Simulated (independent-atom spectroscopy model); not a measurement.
## X-ray reflectivity of InP / Ru / La / Be / GaAs

Simulated: specular X-ray reflectivity by Parratt recursion with Névot-Croce roughness and Henke factors; no beam divergence or background; θ is the grazing angle of incidence, not 2θ. Photon energy 6930.3 eV; layers from the top.

| layer | density (g/cm³) | thickness (nm) | roughness of its top (nm) |
| --- | --- | --- | --- |
| InP | 4.4 | 3.13 | 0.91 |
| Ru | 11.82 | 5.05 | 0.62 |
| La | 5.8 | 2.96 | 0.63 |
| Be | 1.6 | 12.1 | 0.42 |
| GaAs | 5.32 | substrate | 1 |

```csv
θ (°),log₁₀ R
0.1,-0.02
0.15,-0.03
0.2,-0.05
0.25,-0.07
0.3,-0.27
0.35,-0.10
0.4,-0.18
0.45,-0.30
0.5,-0.41
0.55,-0.51
0.6,-0.69
0.65,-1.00
0.7,-1.43
0.75,-1.80
0.8,-1.97
0.85,-2.16
0.9,-2.48
0.95,-3.02
1,-3.39
1.05,-3.12
1.1,-3.06
1.15,-3.32
1.2,-3.98
1.25,-4.35
1.3,-3.92
1.35,-3.85
1.4,-3.75
1.45,-3.47
1.5,-3.26
1.55,-3.18
1.6,-3.22
1.65,-3.31
1.7,-3.43
1.75,-3.56
1.8,-3.72
1.85,-3.96
1.9,-4.30
1.95,-4.79
2,-5.34
2.05,-5.35
2.1,-5.07
2.15,-4.87
2.2,-4.75
2.25,-4.72
2.3,-4.75
2.35,-4.84
2.4,-4.99
2.45,-5.18
2.5,-5.42
2.55,-5.74
2.6,-6.20
2.65,-6.79
2.7,-6.62
2.75,-6.22
2.8,-6.01
2.85,-5.92
2.9,-5.91
2.95,-5.96
3,-6.06
3.05,-6.21
```

The reflectivity stays below one half from 0.45° on. Away from its ends the grid shows 5 minima deeper than 0.02 in log₁₀ R, and log₁₀ R is -6.2 at 3.05°.
